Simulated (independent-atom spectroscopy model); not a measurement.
Microprobe k-ratios of HoGa₃

Material: HoGa₃, density 8.231 g/cm³ (from a cell in the Crystallography Open Database). k-ratios are calculated against notional pure-element standards by Monte Carlo with 8000 tracks; absorption is included, secondary fluorescence is not, and H to Be give no line.

Beam 15 keV at normal incidence, take-off angle 40°.

```tsv
line	mass share (%)	k-ratio	k / mass fraction	escaping fraction	mean depth (nm)
Ho Lα	44.1	0.399	0.90	0.97	150
Ga Lα	55.9	0.541	0.97	0.64	220
```

Run: 0.49 s of CPU time on 1 thread of Intel(R) Xeon(R) Processor @ 2.60GHz (shared host), peak memory 0.87 GiB. The time includes the standards where they had not yet been cached.
